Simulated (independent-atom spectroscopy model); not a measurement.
## Angle-resolved photoemission from 1.8 nm NiO on InP

Model calculation of the angle-resolved photoelectron peak ratio of a uniform film on a substrate, with effective attenuation lengths from TPP-2M inelastic mean free paths (nominal band gaps) corrected for elastic scattering by the single-scattering albedo, Dirac-Hartree-Slater cross sections, magic-angle geometry in the dipole approximation. Angles are from the surface normal. Film NiO (6.64 g/cm³) on InP (4.81 g/cm³), photon energy 9251.7 eV, peaks Ni 1s (film) and In 2p3/2 (substrate).

Attenuation lengths: 1.39 nm for the film peak in the film, 6.75 nm for the substrate peak in the film and 8.48 nm in the substrate.

The ratio is R = R∞·[1 − exp(−d/(L_f cos θ))]/exp(−d/(L_s cos θ)), with L_f and L_s the first two lengths and R∞ = 0.8766 the ratio of the bulk signals, which holds the third.

```csv
emission angle (°),film/substrate ratio
0,0.832
10,0.842
20,0.872
30,0.927
40,1.01
45,1.07
50,1.15
55,1.25
```
